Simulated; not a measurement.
**SrB2: balancing the decomposition**

Method: DFT PBE, scalar-relativistic, plane waves, PAW. All cells share a 420 eV cutoff and Γ-centred k meshes spaced at most about 0.3 Å⁻¹ (about 0.25 or finer for metals, 2π included). No spin polarisation.

The zero of energy is the elements' standard structures at the same level; no fitted shifts are applied.

All energies are static (0 K, no zero-point motion).

A trial structure of SrB2 (reached from: close-packed layers stacked ABC, changed on relaxing; relaxed: space group P6/mmm (No. 191), a = 3.305 Å, c = 4.417 Å) has a formation energy of 0.176 eV/atom. It holds B–B nets (shortest 1.91 Å). At its composition the lowest mixture among the elements and 1 reference phase computed alike (others may be missing) consists of these:

```json
{"phase": "Sr (solid)", "source": "element", "ΔE_f (eV/atom)": "0.000"}
{"phase": "SrB6 (Pm-3m)", "source": "Materials Project", "ΔE_f (eV/atom)": "-0.453"}
```

Problem. Write the balanced decomposition and find its energy per atom, per formula unit and per mole of formula units.

Solution. Balancing Sr and B gives 3 SrB2 → 2 Sr + SrB6. The left side holds 9 atoms, and the products take 2/9 (Sr) and 7/9 (SrB6) of them. The mixture therefore lies at 2/9 × (0.000) + 7/9 × (-0.453) = -0.352 eV/atom. The reaction energy is -0.352 − (0.176) = -0.528 eV/atom. Times 3 atoms that is -1.584 eV per SrB2, and times 96.485 it is -153 kJ per mole of SrB2. Decomposition is downhill, so the trial structure is unstable against this mixture.
